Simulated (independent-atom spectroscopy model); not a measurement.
# X-ray reflectivity of Be / AlN / In₂O₃ / WSe₂ / Si

Calculated: specular X-ray reflectivity by Parratt recursion with Névot-Croce roughness and Henke factors; no beam divergence or background; θ is the grazing angle of incidence, not 2θ. Photon energy 8047.8 eV; layers from the top.

```tsv
layer	density (g/cm³)	thickness (nm)	roughness of its top (nm)
Be	1.72	9.8	0.32
AlN	2.96	2.3	0.59
In₂O₃	6.12	10.7	0.35
WSe₂	8.59	2.72	0.4
Si	2.33	substrate	0.82
```

```csv
θ (°),log₁₀ R
0.09,0.00
0.13,0.00
0.17,-0.01
0.21,-0.02
0.25,-0.06
0.29,-0.16
0.33,-0.32
0.37,-0.57
0.41,-1.15
0.45,-2.49
0.49,-1.61
0.53,-1.55
0.57,-1.83
0.61,-2.16
0.65,-2.35
0.69,-2.77
0.73,-3.72
0.77,-2.77
0.81,-2.48
0.85,-2.57
0.89,-2.94
0.93,-3.31
0.97,-3.24
1.01,-3.35
1.05,-3.98
1.09,-4.55
1.13,-3.63
1.17,-3.47
1.21,-3.66
1.25,-4.08
1.29,-4.24
1.33,-4.14
1.37,-4.28
1.41,-4.56
1.45,-4.45
1.49,-4.26
1.53,-4.27
1.57,-4.50
1.61,-4.90
1.65,-5.23
1.69,-5.01
1.73,-4.71
1.77,-4.56
1.81,-4.56
1.85,-4.71
1.89,-4.95
1.93,-5.13
1.97,-5.25
2.01,-5.46
2.05,-5.47
```

The reflectivity stays below one half from 0.33° on. Away from its ends the grid shows 7 minima deeper than 0.02 in log₁₀ R, and log₁₀ R is -5.5 at 2.05°.
